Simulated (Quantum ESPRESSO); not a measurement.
Space group P6₃mc (No. 186); a = b = 3.9024 Å, c = 6.4341 Å, α = β = 90.00°, γ = 120.00°

```csv
atom,site,symmetry,x,y,z
Si,2b,3m.,0.3333,0.6667,0.3747
Ge,2b,3m.,0.3333,0.6667,0.0003
```

Cell and atoms were relaxed with PBEsol from Materials Project entry mp-978534, within its symmetry.

**Question.** What does norm-conserving PBE (stringent potentials; Quantum ESPRESSO, 124 Ry, scalar-relativistic) give for the electronic structure near the Fermi level?

**Answer.** The PBE gap is 0.44 eV and nearly direct: the edges lie at Γ and M, the smallest direct gap within 0.02 eV of it. Another conduction extremum on the path lies within 0.02 eV, too close to call. Spin-orbit splittings are left out.

The structure is a Materials Project entry; no match was found in the copy of COD used, and its stability was not checked.
